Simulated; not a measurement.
A run. Input:

Input:
```yaml
crystal:
  lattice:
    - [3.5099999276, 0.0, 0.0]
    - [-1.7549999638, 3.0397491046, 0.0]
    - [0.0, 0.0, 5.56335]
  atoms:
    - { symbol: Lu, position: [0.3333333333, 0.6666666667, 0.75] }
    - { symbol: Lu, position: [0.6666666667, 0.3333333333, 0.25] }
kpoints:
  mp_grid: { grid: [11, 11, 6] }
hamiltonian:
  xc: r2scan
  dispersion: d4
  pseudopotentials: { kind: paw }
scf:
  occupations: { method: gaussian, width: 0.1 }
relax:
  f_tol: 0.02
  max_steps: 150
  cell: {}
output: { eigenvalues: true }
```

Output (shortened):

```
Pseudopotential: Lu, paw, valence charge 25
Functional definition: r2SCAN
Crystal: 2 atoms, lattice volume = 59.358 Å³
Basis set: ecut = 500 eV, 1497 PW (Γ), exchange–correlation on 108×108×180 points (64 copies of the dense FFT grid, shifted against one another)
Bands: 30, of which v1, the nominal top of the filled ones, is band 25 counted from 1 (24 counted from 0)
Symmetry: 24 space group operations
Space group: P63/mmc (ITA 194), of the structure as read, at distance tolerance 3.9e-5 Å
k-points: 64 of 726
SCF iter   1: F=—  HF=-29487.522509 eV  |F-HF|=—  |Δ(HF+E_count)|=         —  Δρ=9.18e-3  dr2=3.02e-2  dr2_τ=1.97e-2  ethr=1.77e-3  ⟨swp⟩=5.3  Hψ=7421  notcnv=0
preconditioner: auto → Kerker (q_TF=auto, 2.651 Å⁻¹)
SCF iter   2: F=—  HF=-29487.516248 eV  |F-HF|=—  |Δ(HF+E_count)|=   6.26e-3  Δρ=6.32e-3  dr2=1.04e-2  dr2_τ=4.47e-3  ethr=6.04e-5  ⟨swp⟩=3.8  Hψ=6057  notcnv=0  defer=29
SCF iter   3: F=—  HF=-29487.505117 eV  |F-HF|=—  |Δ(HF+E_count)|=   1.11e-2  Δρ=3.51e-3  dr2=3.11e-3  dr2_τ=2.92e-4  ethr=2.09e-5  ⟨swp⟩=2.0  Hψ=4104  notcnv=0  defer=29
SCF iter   4: F=—  HF=-29487.507467 eV  |F-HF|=—  |Δ(HF+E_count)|=   2.35e-3  Δρ=7.58e-4  dr2=3.22e-4  dr2_τ=1.09e-5  ethr=6.22e-6  ⟨swp⟩=2.0  Hψ=3494  notcnv=0  defer=29
SCF iter   5: F=—  HF=-29487.507367 eV  |F-HF|=—  |Δ(HF+E_count)|=   9.98e-5  Δρ=2.33e-4  dr2=3.91e-5  dr2_τ=1.31e-6  ethr=6.43e-7  ⟨swp⟩=2.0  Hψ=3494  notcnv=0  defer=29
SCF iter   6: F=—  HF=-29487.507376 eV  |F-HF|=—  |Δ(HF+E_count)|=   8.47e-6  Δρ=6.19e-5  dr2=1.40e-6  dr2_τ=4.34e-7  ethr=7.83e-8  ⟨swp⟩=2.0  Hψ=3271  notcnv=0  defer=29
SCF iter   7: F=-29487.507372 eV  HF=-29487.507372 eV  |F-HF|=5.08e-8  |Δ(HF+E_count)|=   3.25e-6  Δρ=8.06e-6  dr2=3.24e-8  dr2_τ=4.36e-9  ethr=2.00e-10  ⟨swp⟩=7.7  Hψ=13111  notcnv=0
SCF 1, on 30 bands, converged in 7 iterations: F = -29487.507372 eV; the run's SCF on all bands comes behind
Crystal: 2 atoms, lattice volume = 59.358 Å³
Bands: 31, of which v1, the nominal top of the filled ones, is band 25 counted from 1 (24 counted from 0)
iter 1 solved again at ethr=9.96e-9 eV; its pass at ethr=3.10e-3 eV (dr2=4.98e-6 eV) is discarded
SCF iter   1: F=—  HF=-29487.507372 eV  |F-HF|=—  |Δ(HF+E_count)|=         —  Δρ=8.56e-6  dr2=3.56e-8  dr2_τ=4.32e-9  ethr=9.96e-9  ⟨swp⟩=4.5  Hψ=15559  notcnv=0
preconditioner: auto → Kerker (q_TF=auto, 2.651 Å⁻¹)
SCF iter   2: F=-29487.507372 eV  HF=-29487.507372 eV  |F-HF|=3.09e-8  |Δ(HF+E_count)|=   3.05e-7  Δρ=6.09e-6  dr2=1.85e-8  dr2_τ=2.18e-9  ethr=7.12e-11  ⟨swp⟩=7.9  Hψ=10515  notcnv=0
SCF 2 converged in 2 iterations: F = -29487.507372 eV  dr2 = 1.85e-8
relax step   1: F+E_penalty+E_count = -29487.50737236 eV  Δ(F+E_penalty+E_count) = +0.000e0 eV  max|allowed force component| = 5.089e-17 eV/Å  Δτ_max = 0.0000 Å  P = -1.305 GPa  Ω = 59.358 Å³  (9 SCF iters, dr2 threshold 1.00e-7 eV, accepted)
Crystal: 2 atoms, lattice volume = 57.466 Å³
Basis set: ecut = 500 eV, 1459 PW (Γ), exchange–correlation on 108×108×180 points (64 copies of the dense FFT grid, shifted against one another)
iter 1 solved again at ethr=1.66e-6 eV; its pass at ethr=3.10e-3 eV (dr2=8.32e-4 eV) is discarded
SCF iter   1: F=—  HF=-29487.464543 eV  |F-HF|=—  |Δ(HF+E_count)|=         —  Δρ=1.65e-3  dr2=8.49e-4  dr2_τ=3.17e-2  ethr=1.66e-6  ⟨swp⟩=2.5  Hψ=12757  notcnv=0
preconditioner: auto → Kerker (q_TF=auto, 2.666 Å⁻¹)
SCF iter   2: F=—  HF=-29487.517682 eV  |F-HF|=—  |Δ(HF+E_count)|=   5.31e-2  Δρ=5.63e-4  dr2=1.05e-4  dr2_τ=8.56e-5  ethr=1.66e-6  ⟨swp⟩=3.0  Hψ=4134  notcnv=0
SCF iter   3: F=—  HF=-29487.517693 eV  |F-HF|=—  |Δ(HF+E_count)|=   1.12e-5  Δρ=4.15e-4  dr2=5.17e-5  dr2_τ=3.20e-6  ethr=2.10e-7  ⟨swp⟩=2.0  Hψ=3040  notcnv=0
SCF iter   4: F=—  HF=-29487.517704 eV  |F-HF|=—  |Δ(HF+E_count)|=   1.05e-5  Δρ=1.96e-4  dr2=1.97e-5  dr2_τ=5.20e-7  ethr=1.03e-7  ⟨swp⟩=2.0  Hψ=3546  notcnv=0
SCF iter   5: F=—  HF=-29487.517709 eV  |F-HF|=—  |Δ(HF+E_count)|=   5.86e-6  Δρ=1.11e-4  dr2=5.78e-6  dr2_τ=2.20e-7  ethr=3.94e-8  ⟨swp⟩=2.8  Hψ=3415  notcnv=0
SCF iter   6: F=—  HF=-29487.517712 eV  |F-HF|=—  |Δ(HF+E_count)|=   2.21e-6  Δρ=3.13e-5  dr2=5.10e-7  dr2_τ=1.69e-8  ethr=1.16e-8  ⟨swp⟩=2.0  Hψ=3336  notcnv=0
SCF iter   7: F=-29487.517712 eV  HF=-29487.517712 eV  |F-HF|=4.38e-9  |Δ(HF+E_count)|=   8.18e-8  Δρ=5.13e-6  dr2=2.09e-8  dr2_τ=4.40e-10  ethr=4.00e-10  ⟨swp⟩=6.1  Hψ=10230  notcnv=0
SCF 3 converged in 7 iterations: F = -29487.517712 eV  dr2 = 2.09e-8
relax step   2: F+E_penalty+E_count = -29487.51771166 eV  Δ(F+E_penalty+E_count) = -1.034e-2 eV  max|allowed force component| = 1.850e-17 eV/Å  Δτ_max = 0.0000 Å  P = +0.082 GPa  Ω = 57.466 Å³  energy of the carried Pulay correction = +4.338e-4 eV  (7 SCF …
Crystal: 2 atoms, lattice volume = 57.534 Å³
iter 1 solved again at ethr=5.00e-8 eV; its pass at ethr=3.10e-3 eV (dr2=2.50e-5 eV) is discarded
SCF iter   1: F=—  HF=-29487.517216 eV  |F-HF|=—  |Δ(HF+E_count)|=         —  Δρ=2.34e-4  dr2=2.36e-5  dr2_τ=4.91e-4  ethr=5.00e-8  ⟨swp⟩=3.0  Hψ=12262  notcnv=0
preconditioner: auto → Kerker (q_TF=auto, 2.665 Å⁻¹)
SCF iter   2: F=—  HF=-29487.517886 eV  |F-HF|=—  |Δ(HF+E_count)|=   6.69e-4  Δρ=7.22e-5  dr2=2.55e-6  dr2_τ=9.04e-7  ethr=4.71e-8  ⟨swp⟩=2.2  Hψ=3623  notcnv=0
SCF iter   3: F=—  HF=-29487.517886 eV  |F-HF|=—  |Δ(HF+E_count)|=   6.16e-7  Δρ=5.19e-5  dr2=1.47e-6  dr2_τ=3.63e-8  ethr=5.10e-9  ⟨swp⟩=1.2  Hψ=2019  notcnv=0
SCF iter   4: F=—  HF=-29487.517887 eV  |F-HF|=—  |Δ(HF+E_count)|=   9.56e-7  Δρ=2.60e-5  dr2=3.70e-7  dr2_τ=2.97e-8  ethr=2.95e-9  ⟨swp⟩=2.0  Hψ=3424  notcnv=0
SCF iter   5: F=-29487.517887 eV  HF=-29487.517887 eV  |F-HF|=1.20e-8  |Δ(HF+E_count)|=   2.61e-7  Δρ=1.19e-5  dr2=8.91e-8  dr2_τ=3.74e-9  ethr=2.06e-10  ⟨swp⟩=7.0  Hψ=10757  notcnv=0
SCF 4 converged in 5 iterations: F = -29487.517887 eV  dr2 = 8.91e-8
relax step   3: F+E_penalty+E_count = -29487.51788686 eV  Δ(F+E_penalty+E_count) = -1.752e-4 eV  max|allowed force component| = 8.789e-17 eV/Å  Δτ_max = 0.0000 Å  P = +0.013 GPa  Ω = 57.534 Å³  energy of the carried Pulay correction = +4.170e-4 eV  (5 SCF …
Crystal: 2 atoms, lattice volume = 57.554 Å³
iter 1 solved again at ethr=2.39e-9 eV; its pass at ethr=3.10e-3 eV (dr2=1.20e-6 eV) is discarded
SCF iter   1: F=—  HF=-29487.517870 eV  |F-HF|=—  |Δ(HF+E_count)|=         —  Δρ=4.96e-5  dr2=1.18e-6  dr2_τ=1.35e-5  ethr=2.39e-9  ⟨swp⟩=3.0  Hψ=12057  notcnv=0
preconditioner: auto → Kerker (q_TF=auto, 2.665 Å⁻¹)
SCF iter   2: F=—  HF=-29487.517887 eV  |F-HF|=—  |Δ(HF+E_count)|=   1.79e-5  Δρ=1.15e-5  dr2=3.77e-8  dr2_τ=4.31e-8  ethr=2.36e-9  ⟨swp⟩=2.0  Hψ=3604  notcnv=0
SCF iter   3: F=—  HF=-29487.517887 eV  |F-HF|=—  |Δ(HF+E_count)|=   9.50e-9  Δρ=8.43e-6  dr2=1.79e-8  dr2_τ=2.00e-9  ethr=1.36e-11  ⟨swp⟩=8.0  Hψ=11252  notcnv=0
SCF iter   4: F=-29487.517887 eV  HF=-29487.517887 eV  |F-HF|=2.39e-9  |Δ(HF+E_count)|=  6.26e-10  Δρ=4.76e-6  dr2=6.49e-9  dr2_τ=2.00e-10  ethr=1.36e-11  ⟨swp⟩=3.8  Hψ=9710  notcnv=0
SCF 5 converged in 4 iterations: F = -29487.517887 eV  dr2 = 6.49e-9
relax step   4: F+E_penalty+E_count = -29487.51788740 eV  Δ(F+E_penalty+E_count) = -5.397e-7 eV  max|allowed force component| = 1.295e-16 eV/Å  Δτ_max = 0.0000 Å  P = -0.002 GPa  Ω = 57.554 Å³  energy of the carried Pulay correction = +4.124e-4 eV  (4 SCF …
Crystal: 2 atoms, lattice volume = 57.554 Å³
Basis set: ecut = 500 eV, 1459 PW (Γ), exchange–correlation on 108×108×160 points (64 copies of the dense FFT grid, shifted against one another)
iter 1 solved again at ethr=8.14e-9 eV; its pass at ethr=3.10e-3 eV (dr2=4.07e-6 eV) is discarded
SCF iter   1: F=—  HF=-29487.517509 eV  |F-HF|=—  |Δ(HF+E_count)|=         —  Δρ=6.44e-5  dr2=2.47e-7  dr2_τ=2.15e-6  ethr=8.14e-9  ⟨swp⟩=4.8  Hψ=15660  notcnv=0
preconditioner: auto → Kerker (q_TF=auto, 2.665 Å⁻¹)
SCF iter   2: F=—  HF=-29487.517508 eV  |F-HF|=—  |Δ(HF+E_count)|=   1.05e-6  Δρ=3.36e-5  dr2=8.01e-8  dr2_τ=5.35e-8  ethr=4.94e-10  ⟨swp⟩=2.0  Hψ=3564  notcnv=0
SCF iter   3: F=—  HF=-29487.517508 eV  |F-HF|=—  |Δ(HF+E_count)|=   3.88e-8  Δρ=1.68e-5  dr2=2.16e-8  dr2_τ=1.28e-8  ethr=1.60e-10  ⟨swp⟩=2.0  Hψ=3571  notcnv=0
SCF iter   4: F=—  HF=-29487.517508 eV  |F-HF|=—  |Δ(HF+E_count)|=   7.61e-9  Δρ=2.86e-6  dr2=1.82e-9  dr2_τ=1.51e-10  ethr=4.32e-11  ⟨swp⟩=2.0  Hψ=3428  notcnv=0
SCF iter   5: F=—  HF=-29487.517508 eV  |F-HF|=—  |Δ(HF+E_count)|=  1.56e-10  Δρ=8.59e-7  dr2=1.70e-10  dr2_τ=6.08e-11  ethr=3.64e-12  ⟨swp⟩=2.0  Hψ=3588  notcnv=0
SCF iter   6: F=—  HF=-29487.517508 eV  |F-HF|=—  |Δ(HF+E_count)|=  2.55e-10  Δρ=2.87e-7  dr2=4.13e-11  dr2_τ=1.82e-12  ethr=1.00e-12  ⟨swp⟩=2.0  Hψ=3300  notcnv=0
SCF iter   7: F=-29487.517508 eV  HF=-29487.517508 eV  |F-HF|=3.64e-12  |Δ(HF+E_count)|=  1.82e-11  Δρ=1.24e-7  dr2=6.84e-12  dr2_τ=5.91e-13  ethr=1.00e-12  ⟨swp⟩=7.0  Hψ=11075  notcnv=0
SCF 6 converged in 7 iterations: F = -29487.517508 eV  dr2 = 6.84e-12
relax step   5: F+E_penalty+E_count = -29487.51750846 eV  Δ(F+E_penalty+E_count) = +3.789e-4 eV  max|allowed force component| = 1.434e-16 eV/Å  Δτ_max = 0.0000 Å  P = -0.007 GPa  Ω = 57.554 Å³  stress off target by 1.15e-2 GPa  SCF on the basis re-selected at …
basis re-selected at this cell: Δ(F+E_penalty+E_count) = +3.789e-4 eV, ΔP = -0.005 GPa vs the last step
the relaxation is at rest under the 24 symmetry operations that the run kept from its start: a minimum is not shown …
SCF converged after 7 iterations
Free energy (F): -29487.517508 eV
Harris-Foulkes:  -29487.517508 eV  (|F-HF|=3.64e-12)
Internal energy: -29487.502433 eV  (E = F + TS)
E sigma→0 (E₀):  -29487.509971 eV
Entropy (-TS):   -0.015076 eV (-7.538 meV/atom)
Fermi energy:    13.820001 eV
--- Per-component energies (eV) ---
  E_band       = -21.270021
  E_kinetic    = 837.299454
  E_local      = -13410.955168  (includes V_loc(G=0)·N_el)
  E_nonlocal   = 1140.573771
  E_hartree    = 5619.109406
  E_xc         = -427.610894
  E_vxc        = -582.437801  (∫ρ·V_xc dr)
  E_paw        = -14767.675315  (= ΣΔE_a)
  E_vpaw       = 724.175772  (= ΣTr[D̂ρ^β])
  E_aug_tail   = 0.000026  (compensation charges beyond the density's cutoff)
  E_vtau       = 31.854887  (kinetic-family band-sum trace: ∫τ·v_τ [+ j·A + Jᵃ·Aᵃ] dr)
  E_ewald      = -8479.482767
  E_disp       = -0.115991  (pairwise vdW)
  E_core_change = 1.355046  (= ΣΔE_core)
  E_smearing   = -0.015076  (= −TS)
  E_closure    = 0.000000  (closes the sum)
  Σ components = -29487.517508   (vs F -29487.517508, Δ=0.00e0)
  [band-id]    e_kinetic+e_local+e_nonlocal+2·e_hartree+e_vxc+e_vpaw+e_augmentation_tail+e_vtau = -21.270247   (vs E_band -21.270021, Δ=-2.26e-4)
--- Forces (eV/Å), atoms counted from 1 ---
  atom   1  Lu     0.00000000     0.00000000     0.00000000
  atom   2  Lu     0.00000000     0.00000000     0.00000000
  max |Σ_I F_I| component: 3.70e-17 eV/Å
--- Stress (GPa, compression-positive) ---
       -0.004471       0.000000       0.000000
        0.000000      -0.004471       0.000000
        0.000000       0.000000      -0.011518
  P = ⅓ Tr σ = -0.0068 GPa (-0.068 kbar)
--- Band table (eV; the first three rows and the last of 64) ---
  k-point 0: bands = ["-43.9528", "-43.9118", "-14.2997", "-13.8344", "-13.8344", "-13.7452", "-13.7452", "-13.7157", "7.5026", "8.8513", "8.8617", "8.8704", "8.8953", "8.8953", "8.9021", "8.9021", "8.9144", "8.9144", "8.9214", "8.9475", "8.9475", "8.9681", …
  k-point 1: bands = ["-43.9500", "-43.9146", "-14.2627", "-13.8284", "-13.8284", "-13.7571", "-13.7512", "-13.7512", "7.7201", "8.8454", "8.8653", "8.8722", "8.8833", "8.8833", "8.9042", "8.9042", "8.9191", "8.9191", "8.9200", "8.9542", "8.9542", "8.9684", …
  k-point 2: bands = ["-43.9426", "-43.9221", "-14.1600", "-13.8683", "-13.8122", "-13.8122", "-13.7676", "-13.7676", "8.3405", "8.8428", "8.8543", "8.8763", "8.8763", "8.8883", "8.8886", "8.8886", "8.9144", "8.9394", "8.9394", "8.9597", "8.9597", "8.9692", …
  k-point 63: bands = ["-43.9123", "-43.9123", "-14.1817", "-14.1817", "-14.0171", "-14.0171", "-13.8124", "-13.8124", "8.8882", "8.8882", "8.8916", "8.8916", "8.8993", "8.8993", "8.9045", "8.9045", "8.9185", "8.9185", "8.9231", "8.9231", "8.9478", "8.9478", …
--- Relaxed structure (4 steps of the walk, 4 accepted, 1 SCFs on fresh bases) ---
  F+E_penalty+E_count = -29487.51750846 eV   max|allowed force component| = 1.434e-16 eV/Å   (the final SCF, on the basis selected at the relaxed cell)
  cell:  # Å, volume = 57.5542 Å³
    - [3.4938893523042895, 0.0, 0.0]
    - [-1.7469446761521448, 3.0257969371074735, 0.0]
    - [0.0, 0.0, 5.444124499731428]
  atoms:
    - { symbol: Lu, position: [0.33333333333333337, 0.6666666666666667, 0.7500000000000002] }
    - { symbol: Lu, position: [0.6666666666666667, 0.33333333333333337, 0.25000000000000006] }
```

Cost: very roughly 80 core-seconds on shared cores.

Space group P6_3/mmc (hcp (Mg type)). Symmetry was held in the r²SCAN+D4 relaxation. The pairwise dispersion correction was not fitted to metals. Spin–orbit coupling is left out wherever it is not named.

Potentials: the later of the program's two PAW sets.

The program is a plane-wave DFT code.
